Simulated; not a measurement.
# Pd2C: reading a single point

```
CELL_PARAMETERS angstrom
4.25778 0.00000 0.00000
0.00000 4.25778 0.00000
0.00000 0.00000 4.25778
ATOMIC_POSITIONS crystal
C 0.00000 0.00000 0.00000
C 0.50000 0.50000 0.50000
Pd 0.25000 0.25000 0.25000
Pd 0.25000 0.75000 0.75000
Pd 0.75000 0.75000 0.25000
Pd 0.75000 0.25000 0.75000
```

Level: LDA, no spin polarisation; 420 eV; 8×8×8 Γ-centred mesh; gaussian occupations (width 0.0189 eV); the program, fixed geometry.

Are the atoms at rest?

The forces vanish by the symmetry of the sites.

Is the cell too large or too small?

The pressure is 19.1 GPa (compression positive), so with the atoms held at these fractions the cell would first expand.

What happens at the Fermi level?

It is a metal, with about 1.3 states/eV a cell as the mean within 0.25 eV of the Fermi level, mostly C p (44 %) and Pd d (42 %).

What do density and ELF say about some of the short contacts?

C–Pd at 1.84 Å: least valence density 1.18 e/Å³ and ELF 0.49 there. Both are smooth PAW fields, read partly inside the augmentation spheres.

Origin: a known structure type with other elements, at an estimated volume, so it need not be a known compound. Caveats: atoms or cell far from equilibrium.

The run behind this (6 atoms in its input) took 33 s of wall time on one thread (processor not recorded). The program was a development build.
